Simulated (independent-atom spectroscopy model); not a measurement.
**X-ray reflectivity of BN / Cr / ZnO / GaN**

Calculated: specular X-ray reflectivity by Parratt recursion with Névot-Croce roughness and Henke factors; no beam divergence or background; θ is the grazing angle of incidence, not 2θ. Photon energy 10000 eV; layers from the top.

```tsv
layer	density (g/cm³)	thickness (nm)	roughness of its top (nm)
BN	2.05	1.97	0.6
Cr	7	32.2	0.29
ZnO	5.23	10.9	0.52
GaN	6.15	substrate	0.33
```

```csv
θ (°),log₁₀ R
0.07,-0.01
0.09,-0.01
0.11,-0.02
0.13,-0.02
0.15,-0.03
0.17,-0.03
0.19,-0.04
0.21,-0.05
0.23,-0.06
0.25,-0.08
0.27,-0.12
0.29,-0.21
0.31,-0.58
0.33,-0.77
0.35,-1.05
0.37,-1.40
0.39,-1.37
0.41,-1.45
0.43,-1.78
0.45,-2.08
0.47,-1.85
0.49,-1.85
0.51,-2.25
0.53,-2.69
0.55,-2.30
0.57,-2.24
0.59,-2.53
0.61,-2.99
0.63,-2.92
0.65,-2.77
0.67,-2.79
0.69,-2.94
0.71,-3.26
0.73,-3.57
0.75,-3.23
0.77,-3.03
0.79,-3.16
0.81,-3.72
0.83,-4.08
0.85,-3.44
0.87,-3.31
0.89,-3.52
0.91,-4.02
0.93,-4.11
0.95,-3.82
0.97,-3.73
0.99,-3.75
1.01,-3.85
1.03,-4.15
1.05,-4.36
1.07,-3.96
1.09,-3.74
1.11,-3.83
1.13,-4.30
1.15,-4.55
1.17,-4.02
1.19,-3.88
1.21,-4.03
1.23,-4.37
1.25,-4.40
```

The reflectivity stays below one half from 0.31° on. Away from its ends the grid shows 9 minima deeper than 0.02 in log₁₀ R, and log₁₀ R is -4.4 at 1.25°. Above the critical angle this step would barely resolve the fastest fringes.
